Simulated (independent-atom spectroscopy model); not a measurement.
# Photoelectron survey of CsCrCl₃

Material: CsCrCl₃, density 3.409 g/cm³ (from a cell in the Crystallography Open Database). Simulated without chemical shifts from Dirac-Slater cross sections, dipole angular factors and TPP-2M paths; analyser transmission is flat. The TPP-2M gap parameter is set to 0, which shortens the paths if the solid is an insulator. At this photon energy non-dipole terms are ignored and TPP-2M is extrapolated. Listed are full shells bound by more than 14 eV, with kinetic energy above 150 eV and area above 1 % of the strongest (a doublet is listed only if both partners pass the cuts on binding and kinetic energy, and then whole if its stronger partner passes 1 %); Auger lines and the 2s levels of N, O and F are left out, and shallow levels are bands in real solids.

Input settings:

```yaml
task: "xps"
elements: ["Cs", "Cr", "Cl"]
counts: [1, 1, 3]
density: 3.409   # g/cm^3
photon_energy: 2984.3   # eV
source_analyser_angle: 54.7   # deg
valence_electrons: 28
tpp_gap_parameter: 0.0   # eV
```

Conditions: photon energy 2984.3 eV, 54.7° between source and analyser.

```tsv
binding energy (eV)	assignment	relative intensity
18.0	Cl 3s	4.6
22.7	Cs 5s	2.1
42.2	Cr 3p	6.8
74.1	Cr 3s	5.7
77.5	Cs 4d5/2	18.7
79.8	Cs 4d3/2	13.3
161.3	Cs 4p3/2	25.7
172.4	Cs 4p1/2	13.5
200.0	Cl 2p3/2	18.8
202.0	Cl 2p1/2	9.7
232.3	Cs 4s	12.2
270.0	Cl 2s	41.0
574.1	Cr 2p3/2	33.6
583.8	Cr 2p1/2	17.6
696.0	Cr 2s	33.5
726.6	Cs 3d5/2	100.0
740.5	Cs 3d3/2	70.3
1003.0	Cs 3p3/2	96.6
1071.0	Cs 3p1/2	48.8
1211.0	Cs 3s	35.3
2822.0	Cl 1s	89.5
```
